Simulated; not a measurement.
Input file for the program:

Input:
```yaml
crystal:
  lattice:
    - [3.1626011382, -5.7381206652, 0.0]
    - [3.1626011382, 5.7381206652, 0.0]
    - [0.0, 0.0, 6.2684873011]
  atoms:
    - { symbol: Sn, position: [0.0464563184, 0.3008999, 0.673512355] }
    - { symbol: Sn, position: [0.9535436816, 0.6991001, 0.673512355] }
    - { symbol: Sn, position: [0.3008999, 0.0464563184, 0.326487645] }
    - { symbol: Sn, position: [0.6991001, 0.9535436816, 0.326487645] }
    - { symbol: Sn, position: [0.4535436816, 0.1991001, 0.826487645] }
    - { symbol: Sn, position: [0.5464563184, 0.8008999, 0.826487645] }
    - { symbol: Sn, position: [0.1991001, 0.4535436816, 0.173512355] }
    - { symbol: Sn, position: [0.8008999, 0.5464563184, 0.173512355] }
    - { symbol: Ir, position: [0.5, 0.5, 0.5] }
    - { symbol: Ir, position: [0.0, 0.0, 0.0] }
kpoints:
  mp_grid: { grid: [8, 8, 7] }
basis: { xc_grid: 2 }
hamiltonian:
  xc: pbesol
  pseudopotentials: { kind: paw }
scf:
  occupations: { method: gaussian, width: 0.1 }
relax:
  f_tol: 0.002
  max_steps: 60
  cell: { stress_tol: 0.008 }
output: { eigenvalues: true }
```

Output (shortened):

```
Pseudopotential: Sn, paw, valence charge 14
Pseudopotential: Ir, paw, valence charge 17
Functional definition: PBEsol
Crystal: 10 atoms, lattice volume = 227.513 Å³
Basis set: ecut = 420 eV, 4453 PW (Γ), exchange–correlation on 90×90×90 points (8 copies of the dense FFT grid, shifted against one another)
Bands: 88, of which v1, the nominal top of the filled ones, is band 73 counted from 1 (72 counted from 0)
Symmetry: 8 space group operations
Space group: Ccce (ITA 68), of the structure as read, at distance tolerance 6.1e-5 Å
k-points: 84 of 448
SCF 1 converged in 7 iterations: F = -71198.521097 eV  dr2 = 2.63e-8
relax step   1: F+E_penalty+E_count = -71198.52109655 eV  Δ(F+E_penalty+E_count) = +0.000e0 eV  max|allowed force component| = 2.100e-2 eV/Å  Δτ_max = 0.0000 Å  P = -0.004 GPa  Ω = 227.513 Å³  (7 SCF iters, dr2 threshold 1.00e-7 eV, accepted)
Crystal: 10 atoms, lattice volume = 227.714 Å³
Basis set: ecut = 420 eV, 4445 PW (Γ), exchange–correlation on 90×90×90 points (8 copies of the dense FFT grid, shifted against one another)
SCF 2 converged in 6 iterations: F = -71198.522048 eV  dr2 = 1.10e-8
relax step   2: F+E_penalty+E_count = -71198.52204776 eV  Δ(F+E_penalty+E_count) = -9.512e-4 eV  max|allowed force component| = 2.674e-2 eV/Å  Δτ_max = 0.0094 Å  P = +0.038 GPa  Ω = 227.714 Å³  energy of the carried Pulay correction = -7.852e-5 eV  (6 SCF …
Crystal: 10 atoms, lattice volume = 227.631 Å³
SCF 3 converged in 6 iterations: F = -71198.523543 eV  dr2 = 2.74e-9
relax step   3: F+E_penalty+E_count = -71198.52354315 eV  Δ(F+E_penalty+E_count) = -1.495e-3 eV  max|allowed force component| = 2.925e-3 eV/Å  Δτ_max = 0.0049 Å  P = -0.018 GPa  Ω = 227.631 Å³  energy of the carried Pulay correction = -4.610e-5 eV  (6 SCF …
Crystal: 10 atoms, lattice volume = 227.573 Å³
SCF 4 converged in 6 iterations: F = -71198.523587 eV  dr2 = 4.01e-11
relax step   4: F+E_penalty+E_count = -71198.52358714 eV  Δ(F+E_penalty+E_count) = -4.398e-5 eV  max|allowed force component| = 1.009e-3 eV/Å  Δτ_max = 0.0008 Å  P = +0.006 GPa  Ω = 227.573 Å³  energy of the carried Pulay correction = -2.326e-5 eV  (6 SCF …
Crystal: 10 atoms, lattice volume = 227.586 Å³
SCF 5 converged in 6 iterations: F = -71198.523585 eV  dr2 = 1.55e-11
relax step   5: F+E_penalty+E_count = -71198.52358450 eV  Δ(F+E_penalty+E_count) = +2.631e-6 eV  max|allowed force component| = 3.550e-4 eV/Å  Δτ_max = 0.0005 Å  P = -0.003 GPa  Ω = 227.586 Å³  energy of the carried Pulay correction = -2.827e-5 eV  (6 SCF …
Crystal: 10 atoms, lattice volume = 227.586 Å³
SCF 6 converged in 8 iterations: F = -71198.523635 eV  dr2 = 3.79e-16
relax step   6: F+E_penalty+E_count = -71198.52363510 eV  Δ(F+E_penalty+E_count) = -5.060e-5 eV  max|allowed force component| = 3.803e-4 eV/Å  Δτ_max = 0.0000 Å  P = -0.003 GPa  Ω = 227.586 Å³  stress off target by 3.92e-3 GPa  SCF on the basis re-selected at …
SCF converged after 8 iterations
Stability not checked: this state was not tested for a lower state beside it, because too few of the mixer's solves of this state at the end of the SCF gave a …
Free energy (F): -71198.523635 eV
Harris-Foulkes:  -71198.523635 eV  (|F-HF|=1.46e-11)
Internal energy: -71198.502809 eV  (E = F + TS)
E sigma→0 (E₀):  -71198.513222 eV
Entropy (-TS):   -0.020826 eV (-2.083 meV/atom)
Fermi energy:    13.317360 eV
--- Per-component energies (eV) ---
  E_band       = -909.501971
  E_kinetic    = 2754.966640
  E_local      = -10053.801704  (includes V_loc(G=0)·N_el)
  E_nonlocal   = -88.496763
  E_hartree    = 5589.861627
  E_xc         = -3569.732273
  E_vxc        = -1379.263857  (∫ρ·V_xc dr)
  E_paw        = -50708.532562  (= ΣΔE_a)
  E_vpaw       = -3322.629644  (= ΣTr[D̂ρ^β])
  E_aug_tail   = 0.000104  (compensation charges beyond the density's cutoff)
  E_ewald      = -15125.577165
  E_core_change = 2.809288  (= ΣΔE_core)
  E_smearing   = -0.020826  (= −TS)
  E_closure    =  0.000000  (closes the sum)
  Σ components = -71198.523635   (vs F -71198.523635, Δ=0.00e0)
--- Forces (eV/Å), atoms counted from 1 ---
  atom   1  Sn     0.00016540    -0.00038027     0.00023202
  atom   2  Sn    -0.00016540     0.00038027     0.00023202
  atom   3  Sn     0.00016540     0.00038027    -0.00023202
  atom   4  Sn    -0.00016540    -0.00038027    -0.00023202
  atom   5  Sn    -0.00016540     0.00038027    -0.00023202
  atom   6  Sn     0.00016540    -0.00038027    -0.00023202
  atom   7  Sn    -0.00016540    -0.00038027     0.00023202
  atom   8  Sn     0.00016540     0.00038027     0.00023202
  atom   9  Ir     0.00000000     0.00000000     0.00000000
  atom  10  Ir     0.00000000     0.00000000     0.00000000
  max |Σ_I F_I| component: 5.20e-18 eV/Å
--- Stress (GPa, compression-positive) ---
       -0.003346       0.000000       0.000000
        0.000000      -0.003921       0.000000
        0.000000       0.000000      -0.001579
  P = ⅓ Tr σ = -0.0029 GPa (-0.029 kbar)
--- Band table (eV; the first three rows and the last of 84) ---
  k-point 0: bands = ["-78.3832", "-78.3832", "-35.3184", "-35.3177", "-35.3135", "-35.3128", "-35.2203", "-35.2199", "-8.0663", "-8.0515", "-8.0331", "-8.0078", "-7.9908", "-7.9878", "-7.9772", "-7.9727", "-7.9602", "-7.9525", "-7.9302", "-7.9263", …
  k-point 1: bands = ["-78.3832", "-78.3832", "-35.3184", "-35.3177", "-35.3135", "-35.3128", "-35.2203", "-35.2199", "-8.0657", "-8.0519", "-8.0299", "-8.0080", "-7.9995", "-7.9907", "-7.9766", "-7.9746", "-7.9596", "-7.9527", "-7.9340", "-7.9230", …
  k-point 2: bands = ["-78.3832", "-78.3832", "-35.3183", "-35.3178", "-35.3134", "-35.3129", "-35.2202", "-35.2200", "-8.0640", "-8.0535", "-8.0206", "-8.0102", "-8.0098", "-7.9968", "-7.9840", "-7.9726", "-7.9667", "-7.9521", "-7.9347", "-7.9292", …
  k-point 83: bands = ["-78.3832", "-78.3832", "-35.3181", "-35.3180", "-35.3132", "-35.3131", "-35.2201", "-35.2201", "-8.0545", "-8.0428", "-8.0245", "-8.0203", "-7.9749", "-7.9740", "-7.9571", "-7.9517", "-7.9455", "-7.9425", "-7.9278", "-7.9261", …
--- Relaxed structure (5 steps of the walk, 5 accepted, 1 SCFs on fresh bases) ---
  F+E_penalty+E_count = -71198.52363510 eV   max|allowed force component| = 3.803e-4 eV/Å   (the final SCF, on the basis selected at the relaxed cell)
  cell:  # Å, volume = 227.5857 Å³
    - [3.160241961959788, -5.714789171549585, 0.0]
    - [3.160241961959788, 5.714789171549585, 0.0]
    - [0.0, 0.0, 6.300780665900925]
  atoms:
    - { symbol: Sn, position: [0.04613021255231611, 0.29973436846496004, 0.6732561397389345] }
    - { symbol: Sn, position: [0.9538697874476839, 0.7002656315350398, 0.6732561397389345] }
    - { symbol: Sn, position: [0.29973436846496004, 0.04613021255231611, 0.32674386026106544] }
    - { symbol: Sn, position: [0.7002656315350398, 0.9538697874476839, 0.32674386026106544] }
    - { symbol: Sn, position: [0.453869787447684, 0.20026563153504004, 0.8267438602610655] }
    - { symbol: Sn, position: [0.546130212552316, 0.79973436846496, 0.8267438602610655] }
    - { symbol: Sn, position: [0.20026563153504007, 0.453869787447684, 0.17325613973893453] }
    - { symbol: Sn, position: [0.79973436846496, 0.546130212552316, 0.17325613973893453] }
    - { symbol: Ir, position: [0.5, 0.5, 0.49999999999999994] }
    - { symbol: Ir, position: [0.0, 0.0, 0.0] }
```

Cost: about 6 core-minutes (a rough figure) on shared cores.

The first step of the workflow began from a Materials Project structure, measured or hypothetical; the Crystallography Open Database copy checked does not list it. COD files the formula under space group No. 142. Its standing as an ambient phase is unchecked. The cell was relaxed with PBEsol under the symmetry of its start; whether a distortion lowers the energy is not shown. The run is not spin-polarised. Scalar-relativistic: spin–orbit coupling is off unless named, which matters more the heavier the elements.

Potentials: the later of the program's two PAW sets.

The program is a plane-wave DFT code.
